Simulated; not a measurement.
PbS2:
```yaml
crystal:
  lattice:
    - [-3.07631, 3.07631, 3.77592]
    - [3.07631, -3.07631, 3.77592]
    - [3.07631, 3.07631, -3.77592]
  atoms:
    - { symbol: Pb, position: [0.75000, 0.75000, 0.00000] }
    - { symbol: Pb, position: [0.25000, 0.25000, 0.00000] }
    - { symbol: S, position: [0.11944, 0.61944, 0.73888] }
    - { symbol: S, position: [0.88056, 0.38056, 0.26112] }
    - { symbol: S, position: [0.61944, 0.88056, 0.50000] }
    - { symbol: S, position: [0.38056, 0.11944, 0.50000] }
```

Relaxed with r²SCAN. Special points in fractions of this cell's reciprocal vectors: Γ (0.000, 0.000, 0.000); X (0.000, 0.000, 0.500); P (0.250, 0.250, 0.250); N (0.000, 0.500, 0.000); M (0.500, 0.500, -0.500); S (0.416, 0.584, -0.416); S0 (-0.416, 0.416, 0.416); R (-0.332, 0.332, 0.500); G (0.500, 0.500, -0.332).

Task: List the band energies nearest the Fermi level at these points for plane-wave PAW r²SCAN with spin–orbit coupling.

Result: In eV from the Fermi level of a 5×5×5 k-mesh. That mesh misses M and shows a gap of 0.93 eV, wider than the one at M, so where the zero lies between the filled and empty bands is set by the mesh, and the level just above zero at M is no sign of a metal. Listed are about four levels below and three above (degenerate sets whole), none deeper than 8.9 eV; points with the same levels are listed once.

```csv
k,below,above
Γ,-3.30 -3.30 -0.53 -0.53,2.19 2.19 2.99 2.99
X,-1.54 -1.54 -0.51 -0.51,0.79 0.79 1.22 1.22
P,-1.20 -1.20 -1.20 -1.20,1.73 1.73 1.73 1.73
N,-1.20 -1.20 -1.20 -1.20,1.01 1.01 1.01 1.01
M,-1.61 -1.61 -0.46 -0.46,0.01 0.01 1.02 1.02
S,-0.69 -0.69 -0.47 -0.47,0.65 0.65 1.39 1.39
R,-0.89 -0.89 -0.61 -0.61,0.21 0.21 1.51 1.51
```

Space group I4/mcm. The first step of the workflow began from a Materials Project structure, measured or hypothetical; the Crystallography Open Database copy checked does not list it. Whether it is the stable phase at ambient conditions was not checked. Symmetry was held in the r²SCAN relaxation; whether a distortion lowers the energy is not shown.

Potentials: the later of the program's two PAW sets.
